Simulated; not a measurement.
Values for one crystal, relaxed and computed with PBE+D3(BJ) (plane waves, PAW); other levels are named.

```yaml
volume_per_atom: 9.58 Å³
band_gap: 1.62 eV (indirect)
conduction_band_minimum: at F (3 equivalent valleys)
Formation energy from the elements (no fitted shifts): 14 kJ/mol of atoms
smallest_direct_gap_on_the_standard_path: 1.77 eV
Bulk modulus (Birch–Murnaghan fit): 196 GPa
Pressure derivative B′: 4.3
```

Question: Pick the material that matches.
A. SnSe, Pnma (Sn on 4c, Se on 4c)
B. BeS, P6_422 (Be on 3c, S on 3d)
C. BN, P6_3/mmc (B on 2b, N on 2d)
D. BeSnN2, R-3m (Be on 3a, Sn on 3b, N on 6c)

Answer: D, BeSnN2, R-3m (Be on 3a, Sn on 3b, N on 6c)

The start of the workflow was typed in or built on a structure type; neither database checked (COD, Materials Project) lists it. Whether it is the stable phase at ambient conditions was not checked. The cell was relaxed with PBE+D3(BJ) under the symmetry of its start; its stability against distortions is not shown here. The references are the lowest solids computed at this level, not always the standard phases (solids in place of the gases). Scalar-relativistic: spin–orbit coupling is off unless named, which matters more the heavier the elements.

Potentials: the earlier of the program's two PAW sets.
